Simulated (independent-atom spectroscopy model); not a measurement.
Calculated: angle-resolved photoelectron peak ratio of a uniform film on a substrate, with effective attenuation lengths from TPP-2M inelastic mean free paths (nominal band gaps) corrected for elastic scattering by the single-scattering albedo, Dirac-Hartree-Slater cross sections, magic-angle geometry in the dipole approximation. Angles are from the surface normal. Film BaTiO₃ (5.97 g/cm³) on InP (4.81 g/cm³), photon energy 1253.6 eV, peaks Ba 3d5/2 (film) and In 3d5/2 (substrate).

Attenuation lengths: 0.863 nm for the film peak in the film, 1.32 nm for the substrate peak in the film and 1.61 nm in the substrate.

Task: The model is R = R∞·[1 − exp(−d/(L_f cos θ))]/exp(−d/(L_s cos θ)), with L_f and L_s the lengths of the film and substrate peaks in the film, and R∞ = 0.7810 the ratio of the two bulk signals. How thick is the film?

| emission angle (°) | film/substrate ratio |
| --- | --- |
| 0 | 0.813 |
| 10 | 0.828 |
| 20 | 0.876 |
| 30 | 0.968 |
| 40 | 1.13 |
| 45 | 1.25 |
| 50 | 1.43 |
| 55 | 1.67 |

Result: d = 0.76 nm. At normal emission 1 − exp(−d/L_f) = 0.586 and exp(−d/L_s) = 0.563, which gives R ≈ 0.813.
